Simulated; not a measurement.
Is this SnP3 structure stable?

It was relaxed at this level from a cell as deposited in COD.

Theory: DFT PBE, scalar-relativistic, plane waves, PAW. Plane waves to 420 eV, a 6×6×6 mesh through Γ for the 8-atom cell and 0.10 eV Gaussian smearing; no spin polarisation.

```
Sn P
1.0
     3.72155    2.14864    3.60956
    -3.72155    2.14864    3.60956
     0.00000   -4.29728    3.60956
Sn P
2 6
Cartesian
  0.0000 0.0000 2.7466
  0.0000 0.0000 8.0820
  2.0117 -1.1615 6.6938
  0.0000 2.3229 6.6938
  -2.0117 -1.1615 6.6938
  -2.0117 1.1615 4.1349
  2.0117 1.1615 4.1349
  0.0000 -2.3229 4.1349
```

The zero of energy is the elements' standard structures at the same level; no fitted shifts are applied. The references include grey tin and black phosphorus.

Task: These tests were run: energy against the elements; phonons at Γ; elastic tensor. What do they show?

Result:

```csv
test,result
energy against the elements,−0.04 eV/atom
phonons at Γ,lowest optical mode 70 cm⁻¹
elastic tensor,least eigenvalue 17 GPa
```

It fails none of these tests outright. Competing phases weren't compared here. Phonons away from Γ weren't computed. 

The reference form of P is held partly by dispersion forces, which this level lacks. The run for the phonons used a 6×6×6 k mesh and Fermi–Dirac smearing of 0.15 eV. The run for the elastic tensor used a 6×6×6 k mesh and Fermi–Dirac smearing of 0.15 eV.

Wall time of the runs, where recorded: PBE single point (8 atoms), 6.2 s; PBE cell relaxation (8 atoms), 4.7 min; PBE phonon run, 24 min; PBE elastic-constant run (8 atoms), 30 min. They ran on one thread of Intel Xeon at 2.5 GHz (Skylake/Cascade Lake). Each time covers all that its run computed. The hosts were shared with other jobs. The program was a development build.
